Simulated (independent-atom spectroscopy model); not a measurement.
**Angle-resolved photoemission from 0.38 nm GaP on Si**

Calculated: angle-resolved photoelectron peak ratio of a uniform film on a substrate, with effective attenuation lengths from TPP-2M inelastic mean free paths (nominal band gaps) corrected for elastic scattering by the single-scattering albedo, Dirac-Hartree-Slater cross sections, magic-angle geometry in the dipole approximation. Angles are from the surface normal. Film GaP (4.07 g/cm³) on Si (2.33 g/cm³), photon energy 5414.7 eV, peaks P 1s (film) and Si 1s (substrate).

Attenuation lengths: 5.35 nm for the film peak in the film, 5.79 nm for the substrate peak in the film and 6.42 nm in the substrate.

The ratio is R = R∞·[1 − exp(−d/(L_f cos θ))]/exp(−d/(L_s cos θ)), with L_f and L_s the first two lengths and R∞ = 0.5240 the ratio of the bulk signals, which holds the third.

```tsv
emission angle (°)	film/substrate ratio
0	0.0384
10	0.0390
20	0.0409
30	0.0445
40	0.0505
45	0.0549
50	0.0607
55	0.0684
```
